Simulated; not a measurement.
Task: LaGa2 in space group P6/mmm (No. 191; La on 1a, Ga on 2d) is relaxed with r²SCAN in a plane-wave PAW code. What lattice parameters of the conventional cell result?

Result: a = 4.295 Å, c = 4.492 Å.

The workflow started from a Materials Project entry (that database holds measured and hypothetical structures alike); the Crystallography Open Database files this formula in space group No. 191, but the cells were not matched. Its standing as an ambient phase is unchecked. Symmetry was held in the r²SCAN relaxation; its stability against distortions is not shown here. Axis ratios of metals converge slowly with the k-mesh, so a and c are less sure than the volume. Scalar-relativistic: spin–orbit coupling is off unless named, which matters more the heavier the elements.

Potentials: the earlier of the program's two PAW sets.
